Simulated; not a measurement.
NiPbF₆, settings compared

Launch command:

```bash
dft run input.yaml --threads 1 --pin off --max-ram 2560MiB --backend cpu --events-out ev --progress --plain --runs-dir out
```

The input file (plane waves):

```yaml
crystal:
  lattice:
    - [2.616531, 4.531962, 0.0]
    - [-2.616531, 4.531962, 0.0]
    - [0.0, -3.021305, 4.687327]
  atoms:
    - { symbol: Pb, position: [0.5, 0.5, 0.5] }
    - { symbol: Ni, position: [0.0, 0.0, 0.0] }
    - { symbol: F, position: [0.239, 0.619, 0.76] }
    - { symbol: F, position: [0.902, 0.239, 0.76] }
    - { symbol: F, position: [0.619, 0.902, 0.76] }
    - { symbol: F, position: [0.761, 0.381, 0.24] }
    - { symbol: F, position: [0.098, 0.761, 0.24] }
    - { symbol: F, position: [0.381, 0.098, 0.24] }
  symmetry: { tolerance: 0.0003 }
kpoints:
  mp_grid: { grid: [4, 4, 4], shift: [0, 0, 0] }
magnetization:
  spin_polarized: false
scf:
  occupations: { method: fermi_dirac }
hamiltonian:
  pseudopotentials: { kind: paw }
  xc: r2scan
basis:
  ecutwfc: 500
output:
  forces: true
  stress: true
  eigenvalues: true
  write_density: true
  write_potential: true
  elf: true
  volumetric_format: npy
```

Origin of the cell: a database entry, scaled a little.

The smearing width isn't typed, so it takes its default of 0.1 eV.

Output of this run (shortened):

```
Warning: crystal.lattice misses the space group found at crystal.symmetry.tolerance 3.0e-4 in a digit that the deck types, which is why this is a warning: making the lattice exact moves one o […]
Pseudopotentials: kind: paw
Pseudopotential: Pb, paw, valence charge 14, recommended cutoff 500 eV (meta_gga), Pb.paw
Pseudopotential: Ni, paw, valence charge 18, recommended cutoff 500 eV (meta_gga), Ni.paw
Pseudopotential: F, paw, valence charge 7, recommended cutoff 500 eV (meta_gga), F.paw
Functional definition: r2SCAN
  exchange = r2scan_x(k0 = k0, k1 = k1, a1 = a1)
  correlation = r2scan_c
Crystal: 8 atoms, lattice volume = 111.165 Å³
Basis set: ecut = 500 eV, 2819 PW (Γ), exchange–correlation on 160×160×180 points (64 copies of the dense FFT grid, shifted against one another)
Bands: 45, of which v1, the nominal top of the filled ones, is band 37 counted from 1 (36 counted from 0)
[… 12 lines left out …]
Initial density: superposition of atomic densities (neutral atoms: chi_scale 0, normalization atom), corrected by the library's trained network
Functional: x = r2scan, c = r2scan; τ floored in thin density (d = 2e-4 eV/Å³)
SCF iter   1: F=—  HF=-22622.941460 eV  Δρ=1.23e-2  dr2=1.36e-1  dr2_τ=2.01e-1  defer=4
SCF iter   2: F=—  HF=-22623.040491 eV  Δρ=6.52e-3  dr2=2.45e-2  dr2_τ=3.25e-3  defer=24
SCF iter   3: F=—  HF=-22623.032968 eV  Δρ=3.18e-3  dr2=6.17e-3  dr2_τ=2.80e-4  defer=24
SCF iter   4: F=—  HF=-22623.031654 eV  Δρ=2.29e-3  dr2=4.98e-3  dr2_τ=7.65e-5  defer=24
SCF iter   5: F=—  HF=-22623.031252 eV  Δρ=1.62e-3  dr2=2.30e-3  dr2_τ=1.57e-5  defer=24
SCF iter   6: F=—  HF=-22623.031080 eV  Δρ=6.37e-4  dr2=3.86e-4  dr2_τ=2.68e-6  defer=24
SCF iter   7: F=—  HF=-22623.031056 eV  Δρ=2.34e-4  dr2=5.31e-5  dr2_τ=3.23e-7  defer=24
SCF iter   8: F=—  HF=-22623.031196 eV  Δρ=2.83e-5  dr2=7.22e-7  dr2_τ=2.18e-8  defer=24
SCF iter   9: F=-22623.031196 eV  HF=-22623.031196 eV  Δρ=5.95e-6  dr2=2.23e-8  dr2_τ=1.28e-9
SCF 1 converged in 9 iterations: F = -22623.031196 eV  dr2 = 2.23e-8
SCF converged after 9 iterations
Free energy (F): -22623.031196 eV
Harris-Foulkes:  -22623.031196 eV  (|F-HF|=1.27e-8)
Internal energy: -22622.880106 eV  (E = F + TS)
E sigma→0 (E₀):  -22622.955651 eV
Entropy (-TS):   -0.151090 eV (-18.886 meV/atom)
Fermi energy:    4.355289 eV
--- Per-component energies (eV) ---
  E_band       = -933.919735
  E_kinetic    = 1804.760525
  E_local      = -10202.508346  (includes V_loc(G=0)·N_el)
  E_nonlocal   = 1438.743843
  E_hartree    = 4117.358941
  E_xc         = -750.808723
  E_vxc        = -941.720554  (∫ρ·V_xc dr)
  E_paw        = -13307.297487  (= ΣΔE_a)
  E_vpaw       = -1336.520413  (= ΣTr[D̂ρ^β])
  E_aug_tail   = 0.007022  (compensation charges beyond the density's cutoff)
  E_vtau       = 68.609971  (kinetic-family band-sum trace: ∫τ·v_τ [+ j·A + Jᵃ·Aᵃ] dr)
  E_ewald      = -5723.612965
  E_core_change = 0.477085  (= ΣΔE_core)
  E_smearing   = -0.151090  (= −TS)
  Σ components = -22623.031196   (vs F -22623.031196, Δ=0.00e0)
--- Forces (eV/Å), atoms counted from 1 ---
  atom   1  Pb     0.000000    -0.000000     0.000000
[… 2 lines left out …]
  atom   4  F      0.403270    -0.554323     0.434372
  atom   5  F      0.278423     0.626404     0.434372
  atom   6  F      0.681693     0.072080    -0.434372
  atom   7  F     -0.403270     0.554323    -0.434372
  atom   8  F     -0.278423    -0.626404    -0.434372
  max |Σ_I F_I| component: 5.55e-17 eV/Å
--- Stress (GPa, compression-positive) ---
       -3.214678       0.000081      -0.000000
       -0.000081      -3.214678       0.000000
        0.000000       0.000000      -1.872095
  P = ⅓ Tr σ = -2.7672 GPa (-27.672 kbar)
```

The same input was run again with these changes:

1. `scf.eigensolver.kind` default → davidson; `scf.occupations.width` default → 0.2
2. `kpoints.mp_grid.grid` [4, 4, 4] → [1, 1, 1]; `accuracy` default → medium
3. `hamiltonian.dispersion` default → d4
4. `scf.mixing` default → { algorithm: anderson, beta: 0.005, ndim: 1 }; `scf.max_iter` default → 50

| run | end | SCF iterations | P (GPa) | max force component (eV/Å) | moment (μB) | ΔE(σ→0) (meV/atom) |
| --- | --- | --- | --- | --- | --- | --- |
| base | converged | 9 | -2.77 | 0.682 | – | 0 |
| 1 | converged | 9 | -2.65 | 0.604 | – | -4.81 |
| 2 | converged | 13 | -0.17 | 0.835 | – | 166.28 |
| 3 | converged | 9 | -3.34 | 0.681 | – | – |
| 4 | converged | 36 | -2.77 | 0.682 | – | 0.00 |

Energies are compared only where functional, datasets, charge and starting cell are the same.

Not properties of the system: run 1 (too coarse or loose: `scf.occupations.width` = 0.2), run 2 (too coarse or loose: `kpoints.mp_grid.grid` = [1, 1, 1]).

Caveats of the base run: no spin polarisation, so a magnetic state may lie lower; no spin-orbit coupling, though heavy elements are present; the k mesh is coarse if the cell is a metal.

Run 1: wide smearing.

The base run took 17 s of wall time on 1 CPU thread(s) of a shared host, from the program's own first density.
